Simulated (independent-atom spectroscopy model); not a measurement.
**Microprobe k-ratios of ErB₂Ir₃**

Material: ErB₂Ir₃, density 16.164 g/cm³ (from a cell in the Crystallography Open Database). k-ratios are calculated against notional pure-element standards by Monte Carlo with 8000 tracks; absorption is included, secondary fluorescence is not, and H to Be give no line. Absorption of lines under 1 keV comes from tables that are poor there, so their k-ratios are uncertain by tens of per cent; lines near an edge of the matrix are ill-defined too.

Input settings:

```yaml
task: "epma"
elements: ["Er", "B", "Ir"]
counts: [1, 2, 3]
density: 16.164   # g/cm^3
beam_energy: 25.0   # keV
take_off_angle: 52.5   # deg
```

Beam 25 keV at normal incidence, take-off angle 52.5°.

```csv
line,mass share (%),k-ratio,k / mass fraction,escaping fraction,mean depth (nm)
Er Lα,21.9,0.213,0.97,0.90,210
B Kα,2.8,0.0177,0.63,0.06,290
Ir Mα,75.3,0.603,0.80,0.50,260
```

Run: 0.78 s of CPU time on 1 thread of Intel(R) Xeon(R) Processor @ 2.60GHz (shared host), peak memory 0.87 GiB. The time includes the standards where they had not yet been cached.
